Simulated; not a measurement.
An input:

Input:
```yaml
crystal:
  lattice:
    - [-1.9265970675, 1.9265970675, 3.969015589]
    - [1.9265970675, -1.9265970675, 3.969015589]
    - [1.9265970675, 1.9265970675, -3.969015589]
  atoms:
    - { symbol: Pt, position: [0.75, 0.25, 0.5] }
    - { symbol: Pt, position: [0.25, 0.75, 0.5] }
    - { symbol: Pt, position: [0.5, 0.5, 0.0] }
    - { symbol: W, position: [0.0, 0.0, 0.0] }
kpoints:
  mp_grid: { grid: [15, 15, 15] }
basis: { xc_grid: 2 }
hamiltonian:
  xc: lda
  pseudopotentials: { kind: paw }
scf:
  occupations: { method: gaussian, width: 0.1 }
relax:
  f_tol: 0.002
  max_steps: 60
  cell: { stress_tol: 0.015 }
output: { eigenvalues: true }
```

Q: How many symmetry operations and irreducible k-points will the run report?

A: 16 operations, 288 of 3375 k-points.

Q: With a cutoff of 420 eV, how many plane waves at Γ?

A: 1153.

It took around 110 core-seconds (rough) on shared server cores.

Space group I4/mmm. The workflow started from a Materials Project entry (that database holds measured and hypothetical structures alike); the Crystallography Open Database copy checked does not list it. Whether it is the stable phase at ambient conditions was not checked. The LDA relaxation kept the symmetry of its start; whether a distortion lowers the energy is not shown. No spin polarisation was allowed. Scalar-relativistic: spin–orbit coupling is off unless named, which matters more the heavier the elements.

Potentials: the later of the program's two PAW sets.

The program is a plane-wave DFT code.
